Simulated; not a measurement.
# What DFT gives for Sb4C

```yaml
crystal:
  lattice:
    - [0.00000, 5.86224, 0.00000]
    - [5.72315, -2.93112, 0.00000]
    - [0.15185, 2.93112, -9.89463]
  atoms:
    - { symbol: Sb, position: [0.10700, 0.81600, 0.60600] }
    - { symbol: Sb, position: [0.89700, 0.68400, 0.89400] }
    - { symbol: Sb, position: [0.89300, 0.18400, 0.39400] }
    - { symbol: Sb, position: [0.10300, 0.31600, 0.10600] }
    - { symbol: C, position: [0.17800, 0.25000, 0.25000] }
    - { symbol: C, position: [0.82200, 0.75000, 0.75000] }
    - { symbol: Sb, position: [0.46100, 0.49800, 0.28600] }
    - { symbol: Sb, position: [0.24900, 0.00200, 0.21400] }
    - { symbol: Sb, position: [0.53900, 0.50200, 0.71400] }
    - { symbol: Sb, position: [0.75100, 0.99800, 0.78600] }
```

Single point with PBE, no spin polarisation. Cutoff 420 eV, PAW datasets, 5×5×5 Γ-centred k mesh, cold filling (width 0.0134 eV).

- Forces: The largest is on Sb8 (and as large on other atoms): 11.04 eV/Å, components (-8.76, 6.31, 2.29). It makes 179° with the line to a nearest neighbour, C5 at 1.80 Å, pointing away from it.
- Electronic structure: It is a metal, with about 7.9 states/eV a cell as the mean within 0.25 eV of the Fermi level, mostly Sb p (87 %).
- Stress: The pressure is 23.8 GPa (compression positive), so with the atoms held at these fractions the cell would first expand; the forces are large, so a full relaxation may end otherwise. The principal stresses 22.1, 24.3, 25.2 GPa differ, so its shape would change too.
- Formation energy: 2.27 eV an atom against the elements' usual phases (free molecules for gases, crystals otherwise, with no correction for O₂ or N₂), so at this geometry it isn't bound against them. Relaxing would lower it.
- Contacts: C–Sb at 1.80 Å: least valence density 1.25 e/Å³ and ELF 0.43 there. These are pseudo-fields; inside the PAW spheres they differ from the all-electron ones.

Origin: a known structure type with other elements, at an estimated volume, so it need not be a known compound. Caveats: many states at the Fermi level without spin polarisation, so a magnetic state may lie lower; atoms or cell far from equilibrium.

Time and hardware: the run behind this (10 atoms in its input) took 5.3 min of wall time on one thread (processor not recorded). The program was a development build.
